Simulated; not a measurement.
Input:

Input:
```yaml
crystal:
  lattice:
    - [3.1486685794, 0.0, 0.0]
    - [-1.5743342897, 2.7268269778, 0.0]
    - [0.0, 0.0, 38.0]
  periodic: [true, true, false]
  atoms:
    - { symbol: Cl, position: [0.0, 0.0, 0.421445724] }
    - { symbol: Mo, position: [0.6666666667, 0.3333333333, 0.4707332597] }
    - { symbol: N, position: [0.0, 0.0, 0.5] }
    - { symbol: Mo, position: [0.3333333333, 0.6666666667, 0.5292667403] }
    - { symbol: Cl, position: [0.0, 0.0, 0.578554276] }
kpoints:
  mp_grid: { grid: [24, 24, 1] }
basis: { xc_grid: 2 }
hamiltonian:
  xc: pbe
  pseudopotentials: { kind: paw }
scf:
  occupations: { method: gaussian, width: 0.05 }
relax:
  f_tol: 0.002
  max_steps: 80
  cell: { stress_2d_tol: 0.01 }
output:
  eigenvalues: true
```

Output (shortened):

```
Relaxation: its limit of steps is 80 (relax.max_steps)
Pseudopotentials: kind: paw
Pseudopotential: Cl, paw, valence charge 7
Pseudopotential: Mo, paw, valence charge 14
Pseudopotential: N, paw, valence charge 5
Functional definition: PBE
Crystal: 5 atoms, lattice volume = 326.263 Å³
Basis set: ecut = 420 eV, 6295 PW (Γ), exchange–correlation on 48×48×512 points (8 copies of the dense FFT grid, shifted against one another)
Bands: 29, of which v1, the nominal top of the filled ones, is band 24 counted from 1 (23 counted from 0)
Symmetry: 12 space group operations
Space group: P-3m1 (ITA 164), of the structure as read, at distance tolerance 6.9e-5 Å
k-points: 61 of 576
Initial wavefunctions: pseudopotential atomic-orbital guess
Eigensolver: davidson
Functional: x = pbe(κ = 0.804, μ = 0.2195149727645171), c = pbe(β = 0.06672455060314922)
all-band conjugate gradients solve this SCF's bands
SCF 1 converged in 10 iterations: F = -12456.456328 eV  dr2 = 2.66e-11
relax step   1: F+E_penalty+E_count = -12456.45632782 eV  Δ(F+E_penalty+E_count) = +0.000e0 eV  max|allowed force component| = 2.859e-2 eV/Å  Δτ_max = 0.0000 Å  P = -0.014 N/m  Ω = 326.263 Å³  fix = [c, alpha, beta]  reactions: c  0.000 N/m  (10 SCF iters, …
density extrapolation: transplant  |δρ|_rms = 2.117e-2 e/Å³  SAD shift = 1.158e-3 e/Å³
Crystal: 5 atoms, lattice volume = 326.130 Å³
Initial density: handed on by an earlier stage of this run
Initial wavefunctions: those handed on with the density
SCF 2 converged in 5 iterations: F = -12456.456409 eV  dr2 = 1.62e-8
relax step   2: F+E_penalty+E_count = -12456.45640947 eV  Δ(F+E_penalty+E_count) = -8.165e-5 eV  max|allowed force component| = 6.318e-3 eV/Å  Δτ_max = 0.0015 Å  P = -0.007 N/m  Ω = 326.130 Å³  energy of the carried Pulay correction = +2.563e-5 eV  fix = [c, …
density extrapolation: transplant  |δρ|_rms = 2.119e-2 e/Å³  SAD shift = 3.026e-4 e/Å³
Crystal: 5 atoms, lattice volume = 326.089 Å³
SCF 3 converged in 5 iterations: F = -12456.456420 eV  dr2 = 2.25e-9
relax step   3: F+E_penalty+E_count = -12456.45642047 eV  Δ(F+E_penalty+E_count) = -1.099e-5 eV  max|allowed force component| = 9.627e-4 eV/Å  Δτ_max = 0.0004 Å  P = +0.002 N/m  Ω = 326.089 Å³  energy of the carried Pulay correction = +3.353e-5 eV  fix = [c, …
Crystal: 5 atoms, lattice volume = 326.089 Å³
Initial wavefunctions: pseudopotential atomic-orbital guess (no wavefunctions were taken with the density)
SCF 4 converged in 6 iterations: F = -12456.456371 eV  dr2 = 4.14e-13
relax step   4: F+E_penalty+E_count = -12456.45637133 eV  Δ(F+E_penalty+E_count) = +4.913e-5 eV  max|allowed force component| = 9.879e-4 eV/Å  Δτ_max = 0.0000 Å  P = +0.002 N/m  Ω = 326.089 Å³  fix = [c, alpha, beta]  reactions: c +0.000 N/m  stress off …
SCF converged after 6 iterations
Free energy (F): -12456.456371 eV
Harris-Foulkes:  -12456.456371 eV  (|F-HF|=2.04e-10)
Internal energy: -12456.452180 eV  (E = F + TS)
E sigma→0 (E₀):  -12456.454276 eV
Entropy (-TS):   -0.004191 eV (-0.838 meV/atom)
Fermi energy:    -4.769375 eV
--- Per-component energies (eV) ---
  E_band       = -1119.076068
  E_kinetic    = 1337.230393
  E_local      = -172860.155601  (includes V_loc(G=0)·N_el)
  E_nonlocal   = 389.621483
  E_hartree    = 85546.062041
  E_xc         = -640.694563
  E_vxc        = -777.894157  (∫ρ·V_xc dr)
  E_paw        = -7848.024290  (= ΣΔE_a)
  E_vpaw       = -300.002753  (= ΣTr[D̂ρ^β])
  E_aug_tail   = 0.000363  (compensation charges beyond the density's cutoff)
  E_ewald      = 81619.507994
  E_smearing   = -0.004191  (= −TS)
  E_closure    =  0.000000  (closes the sum)
  Σ components = -12456.456371   (vs F -12456.456371, Δ=0.00e0)
--- Forces (eV/Å), atoms counted from 1 ---
  atom   1  Cl     0.00000000     0.00000000    -0.00098788
  atom   2  Mo     0.00000000     0.00000000    -0.00007180
  atom   3  N      0.00000000     0.00000000     0.00000000
  atom   4  Mo     0.00000000     0.00000000     0.00007180
  atom   5  Cl     0.00000000     0.00000000     0.00098788
  max |Σ_I F_I| component: 4.63e-18 eV/Å
--- 2D stress c σ (N/m, compression-positive) ---
        0.001583       0.000000       0.000000
        0.000000       0.001583       0.000000
        0.000000       0.000000       0.000000
  P = ½ c Tr σ = 0.0016 N/m
  The stress holds the Pulay correction. Without it, at fixed plane waves: P = -0.1156 N/m
  The stress includes an estimate of the error left by incomplete SCF convergence (largest component  0.0000 N/m; it does not cover the PAW one-centre terms).
--- Band table (eV; the first three rows and the last of 61) ---
  k-point 0: bands = ["-66.8524", "-66.7506", "-41.3200", "-40.7414", "-40.7414", "-40.7327", "-40.6476", "-40.6476", "-22.4519", "-22.0088", "-21.2805", "-13.3333", "-11.7299", "-11.7299", "-10.5906", "-9.6835", "-8.3339", "-8.3339", "-7.6811", "-7.6811", …
  k-point 1: bands = ["-66.8513", "-66.7502", "-41.3177", "-40.7644", "-40.7445", "-40.7182", "-40.6537", "-40.6480", "-22.4320", "-21.9938", "-21.2775", "-13.2997", "-11.7693", "-11.7204", "-10.5671", "-9.6912", "-8.3827", "-8.3340", "-7.8011", "-7.7138", …
  k-point 2: bands = ["-66.8480", "-66.7492", "-41.3112", "-40.8005", "-40.7532", "-40.7080", "-40.6706", "-40.6491", "-22.3736", "-21.9495", "-21.2688", "-13.2019", "-11.8710", "-11.6942", "-10.5117", "-9.7127", "-8.5278", "-8.3380", "-8.1030", "-7.7982", …
  k-point 60: bands = ["-66.7519", "-66.7519", "-41.1641", "-41.1430", "-41.1430", "-40.8797", "-40.7568", "-40.7568", "-21.3469", "-20.8139", "-20.8096", "-12.3314", "-12.3314", "-11.4812", "-10.8060", "-10.8060", "-10.2915", "-10.2915", "-10.2471", …
  band table: 29 of 29 bands, residual norms ≤ 1.0e-3 eV
--- Relaxed structure (3 steps of the walk, 3 accepted, 1 SCFs on fresh bases) ---
  F+E_penalty+E_count = -12456.45637133 eV   max|allowed force component| = 9.879e-4 eV/Å   (the final SCF, on the basis selected at the relaxed cell)
to start a new deck from the relaxed geometry:
  cell:  # Å, volume = 326.0886 Å³
    - [3.147825951713018, 0.0, -1.9971596330409276e-99]
    - [-1.573912975856509, 2.726097240875401, -2.8963150545667845e-99]
    - [-2.410290703597256e-98, -5.427773977032653e-98, 38.0]
  atoms:
    - { symbol: Cl, position: [0.0, 0.0, 0.42145856620682254] }
    - { symbol: Mo, position: [0.6666666666666669, 0.33333333333333326, 0.4706855224497366] }
    - { symbol: N, position: [0.0, 0.0, 0.5] }
    - { symbol: Mo, position: [0.3333333333333333, 0.6666666666666667, 0.5293144775502635] }
    - { symbol: Cl, position: [0.0, 0.0, 0.5785414337931775] }
```

Cost: very roughly 5 core-minutes on shared cores.

The layer was typed in or built on a layer type; whether it exists free-standing was not checked. The cell was relaxed with PBE under the symmetry of its start; its stability against distortions is not shown here. No spin polarisation was allowed. Spin–orbit coupling is left out wherever it is not named.

Potentials: the later of the program's two PAW sets.

The program is a plane-wave DFT code.
